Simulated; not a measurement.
Formation energies at 0 K from r²SCAN in a plane-wave PAW code, against the elements in the same set-up, with no fitted corrections:

| phase | ΔH_f (eV/atom) |
|---|---|
| NiGe, Pnma (Ni on 4c, Ge on 4c) | -0.265 |
| Ni2Ge, Pnma (Ni on 4c, Ni on 4c, Ge on 4c) | -0.260 |
| Ni5Ge3, C2/c (Pearson symbol mS32) | -0.272 |
| Ni3Ge, Cu3Au type | -0.246 |

Is Ni7Ge4, P-6m2 (Pearson symbol hP11) stable against these phases and the elements? Estimate its formation energy too.

Its ΔH_f is -0.223 eV/atom. The lowest competing mixture is 0.91 Ni5Ge3 + 0.09 Ni3Ge (fractions of atoms) at -0.269 eV/atom, so it lies 46 meV/atom above it and would decompose. The full set behind this holds at least three quarters of the ordered compounds of these elements in the selection from the Crystallography Open Database that was checked; others could change the result.

Standing as an ambient phase not checked: Ni7Ge4, P-6m2 (Pearson symbol hP11); Ni2Ge, Pnma (Ni on 4c, Ni on 4c, Ge on 4c); Ni5Ge3, C2/c (Pearson symbol mS32); Ni3Ge, Cu3Au type. Began spin-polarised and lost the moments: NiGe, Pnma (Ni on 4c, Ge on 4c). All cells were relaxed under the symmetry of their starts (and spin orders); stability against distortions was not tested throughout. Rows with no word on spin ran without spin polarisation. Spin–orbit coupling is left out wherever it is not named.

Potentials: the later of the program's two PAW sets.

Formation energies count from the lowest solids of the elements computed at the same level, not from gases.
